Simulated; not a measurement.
HfCu2Te3 in space group C2/m (No. 12; Pearson symbol mS24), DFT-PBE with PAW potentials, all energies at zero smearing, with the estimated change up to a 700 eV cutoff added, with one set of potentials and settings (totals compare only within such a set). Cell of 12 atoms (2 Hf, 4 Cu, 6 Te): -99828.783 eV.

```json
[
 {"element": "Hf", "reference phase": "P6_3/mmc, 2 atoms in the cell", "E (eV/atom)": "-15721.3637"},
 {"element": "Cu", "reference phase": "Fm-3m, 1 atoms in the cell", "E (eV/atom)": "-6625.1757"},
 {"element": "Te", "reference phase": "P3_221, 3 atoms in the cell", "E (eV/atom)": "-6979.9590"}
]
```

Formation energy per atom, worked out: (-99828.783 − 2×(-15721.3637) − 4×(-6625.1757) − 6×(-6979.9590))/12 = -0.467 eV/atom (-45 kJ per mol of atoms), at 0 K, without zero-point energy or fitted corrections.

The first step of the workflow began from a Materials Project structure, measured or hypothetical; the Crystallography Open Database files this formula in space group No. 12, but the cells were not matched. Its standing as an ambient phase is unchecked. The cell was relaxed with PBE under the symmetry of its start; whether a distortion lowers the energy is not shown. The run is not spin-polarised. The references are the lowest solids computed at this level, not always the standard phases. Spin–orbit coupling is left out wherever it is not named.

Potentials: the later of the program's two PAW sets.
